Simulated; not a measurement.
ZnSnO3 (LiNbO3 type, space group R3c)

```
CELL_PARAMETERS angstrom
      2.67093     1.54206     4.73637
     -2.67093     1.54206     4.73637
      0.00000    -3.08412     4.73637
ATOMIC_POSITIONS crystal
  Zn 0.29384 0.29384 0.29384
  Zn 0.79384 0.79384 0.79384
  Sn 0.01219 0.01219 0.01219
  Sn 0.51219 0.51219 0.51219
  O  0.72364 0.11706 0.40357
  O  0.40357 0.72364 0.11706
  O  0.11706 0.40357 0.72364
  O  0.90357 0.61706 0.22364
  O  0.22364 0.90357 0.61706
  O  0.61706 0.22364 0.90357
```

The slice is a (1 -1 0 2) plane (indices of the conventional cell) through the point (0.404, 0.724, 0.117) (fractional), spanned by u = [1 0 -1] and v = [010] in vectors of this cell: u (5.34 Å) and v (5.65 Å, at 90° to u). It covers one period; positions are fractions (u, v).

Method: PBE (plane waves to 420 eV, PAW, scalar-relativistic). k mesh 8×8×8. These are valence fields of a PAW run, semicore shells included where kept as valence: close to a nucleus they are smooth pseudo fields. The PAW data are the program's earlier set. ZnSnO3 was placed on the LiNbO3 prototype; in this space group it isn't among the measured cells at hand, so whether it has been observed is unchecked. ZnSnO3 was relaxed with its symmetry unable to fall.

Sketch the valence electron density on this plane as a map.


```tsv
v \ u	0.00	0.10	0.20	0.30	0.40	0.50	0.60	0.70	0.80	0.90
0.88	0.1	-0.3	-0.9	-1.1	-1.0	-0.9	-1.0	-1.2	-0.9	-0.3
0.75	-0.7	-1.1	-1.2	-1.3	-1.4	-1.2	-1.0	-0.8	-0.4	-0.3
0.62	-0.2	-0.3	0.0	-0.2	-0.9	-1.3	-1.1	-0.4	0.9	1.1
0.50	-0.4	0.3	0.9	0.5	-0.5	-1.2	-1.1	-0.7	0.0	0.0
0.38	-1.0	-0.4	0.1	-0.2	-0.8	-1.2	-1.0	-0.9	-1.0	-1.1
0.25	-1.2	-1.1	-0.8	-0.4	-0.4	-0.8	-1.0	-1.2	-1.3	-1.3
0.12	0.0	-0.3	-0.3	0.9	1.1	-0.2	-1.0	-1.3	-1.0	-0.3
0.00	0.9	0.4	-0.4	0.0	0.0	-0.6	-1.1	-1.3	-0.6	0.4
```

Values: log₁₀ of the valence density in e/Å³. The scale is logarithmic, as a density can span decades between atoms and voids.
